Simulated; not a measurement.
BeS in space group P6_422 (No. 181; Be on 3c, S on 3d), DFT-LDA with PAW potentials, all energies at zero smearing, with the estimated change up to a 700 eV cutoff added, with one set of potentials and settings (totals compare only within such a set). Cell of 6 atoms (3 Be, 3 S): -2878.292 eV.

| element | reference phase | E (eV/atom) |
|---|---|---|
| Be | P6_3/mmc, 2 atoms in the cell | -88.2331 |
| S | Fddd, 32 atoms in the cell | -869.4936 |

Formation energy per atom, worked out: (-2878.292 − 3×(-88.2331) − 3×(-869.4936))/6 = -0.852 eV/atom (-82 kJ per mol of atoms), at 0 K, without zero-point energy or fitted corrections.

The start of the workflow was typed in or built on a structure type; neither database checked (COD, Materials Project) lists it. COD files the formula under space group No. 216. Its standing as an ambient phase is unchecked. The cell was relaxed with LDA under the symmetry of its start; whether a distortion lowers the energy is not shown. The references are the lowest solids computed at this level, not always the standard phases.

Potentials: the earlier of the program's two PAW sets. The files were generated under PBE; for other functionals the program regenerates the frozen cores, and for LDA and PBEsol the local potential too.
